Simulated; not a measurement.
CeS (rock salt, Fm-3m) at seven volumes, DFT-PBEsol with PAW potentials, scaled uniformly. One row is withheld.

```tsv
V (Å³/atom)	P (GPa)
19.995	11.54
20.655	7.03
21.314	3.22
21.973	0.00
22.632	-2.72
23.291	-5.03
23.951	?
```

### Question
Fit the shown pressures and predict the withheld one.

### Answer
P = (3/2)B₀(x^(7/2) − x^(5/2))[1 + (3/4)(B′ − 4)(x − 1)] with x = (V₀/V)^(2/3). Least squares on the six rows gives V₀ = 21.974 Å³/atom, B₀ = 98.6 GPa, B′ = 4.55. At V = 23.951, x = 0.9442 and P = -6.99 GPa. The run itself gave -6.97 GPa.

The workflow started from an entry of the Crystallography Open Database (COD). Whether it is the stable phase at ambient conditions was not checked. Symmetry was held in the PBEsol relaxation; its stability against distortions is not shown here. The workflow began spin-polarised and lost its moments, so every row is a non-magnetic state. Real CeS carries local 4f moments, and a magnetic state may lie lower in energy. The computed equilibrium volume is far below the measured one, so the fitted V₀, B₀ and B′ describe this non-magnetic state and not the real material. The cell computed holds one magnetic atom, so no antiferromagnetic order was within reach. The 4f shell is in the valence. No Hubbard U is applied. Spin–orbit coupling is left out wherever it is not named.

Potentials: the later of the program's two PAW sets.
